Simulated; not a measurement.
MgF2:
```
CELL_PARAMETERS angstrom
      4.64209     0.00000     0.00000
      0.00000     4.64209     0.00000
      0.00000     0.00000     3.05601
ATOMIC_POSITIONS crystal
  Mg 0.50000 0.50000 0.50000
  Mg 0.00000 0.00000 0.00000
  F  0.69658 0.69658 0.00000
  F  0.30342 0.30342 0.00000
  F  0.80342 0.19658 0.50000
  F  0.19658 0.80342 0.50000
```

Relaxed with HSE06 in a plane-wave PAW code. Indices refer to the conventional cell of P4_2/mnm, a = b = 4.6421 Å, c = 3.0560 Å, α = β = γ = 90.00°.

Q: Simulate the powder diffraction pattern (Cu Kα, λ = 1.54184 Å; lines above 1 %) up to 2θ = 90°.

A: Simulated powder pattern, Cu Kα, λ = 1.54184 Å (kinematic, ideal powder, no thermal factors, no anomalous dispersion; the 30 strongest lines at most, above 1 %, up to 2θ = 90°):

```
2θ (°)  d (Å)  I/Imax (%)    hkl
------  -----  ----------  -----
27.17   3.282         100  (110)
35.16   2.553          17  (101)
40.32   2.237          87  (111)
43.60   2.076          29  (210)
53.35   1.717          77  (211)
56.03   1.641          30  (220)
60.60   1.528          19  (002)
63.36   1.468         4.9  (310)
64.44   1.446         2.8  (221)
67.63   1.385          13  (112)
67.90   1.380          41  (301)
71.27   1.323         6.4  (311)
73.57   1.287         1.2  (320)
77.58   1.231         6.3  (212)
83.26   1.161         4.1  (400)
86.43   1.126         5.3  (410)
87.16   1.118          13  (222)
89.59   1.094         7.0  (330)
```

Symmetry was held in the HSE06 relaxation.

Potentials: the earlier of the program's two PAW sets. The files were generated under PBE; for other functionals the program regenerates the frozen cores, and for LDA and PBEsol the local potential too.
